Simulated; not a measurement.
FeS2 in space group Pa-3 (No. 205; Fe on 4a, S on 8c), the unnamed program at the r²SCAN level (PAW): ε∞ = 15.1, cell volume 157.71 Å³. Infrared-active transverse modes:

```
ω_TO (cm⁻¹)  oscillator strength S_xx (e²/amu)
-----------  ---------------------------------
221.4                                 0.008000
288.3                                  0.03020
351.8                                  0.07289
377.2                                  0.06479
401.6                                    1.487
```

### Question
Compute the static dielectric constant.

### Answer
Each mode adds (4.921e7/V) S/ω²: 0.05, 0.11, 0.18, 0.14, 2.88. So ε0 = 18.5.

The cell was relaxed with r²SCAN under the symmetry of its start; phonons on a q-mesh show no instability. The workflow began spin-polarised and lost its moments.

Potentials: the later of the program's two PAW sets.
